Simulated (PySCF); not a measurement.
**What different calculations give for H2F4Ga2 (SMILES [F][GaH][F].[F][GaH][F]), run as one dimer with two bridging F atoms and its terminal H atoms trans (C2h)**

```csv
quantity,value,level,conditions
dipole moment,0.00 D,"B3LYP/def2-TZVP, PySCF",[1]
dipole moment,0.00 D,"PBE/def2-TZVP, PySCF",[2]
dipole moment,0.00 D,"PBE0/def2-TZVP, PySCF",[2]
highest occupied level,-10.07 eV,"B3LYP/def2-TZVP, PySCF",[1]
highest occupied level,-8.66 eV,"PBE/def2-TZVP, PySCF",[2]
highest occupied level,-10.30 eV,"PBE0/def2-TZVP, PySCF",[2]
mean static polarisability,48.0 bohr³,"B3LYP/def2-TZVP, PySCF",[1]
mean static polarisability,51.2 bohr³,"PBE/def2-TZVP, PySCF",[2]
mean static polarisability,47.6 bohr³,"PBE0/def2-TZVP, PySCF",[2]
orbital gap,8.96 eV,"B3LYP/def2-TZVP, PySCF",[1]
orbital gap,6.85 eV,"PBE/def2-TZVP, PySCF",[2]
orbital gap,9.52 eV,"PBE0/def2-TZVP, PySCF",[2]
```

[1] gas phase, geometry PBE0-D3(BJ)/def2-SVP. [2] gas phase, geometry TPSSh-D3(BJ)/def2-SVP.

Read each number with its level of theory.
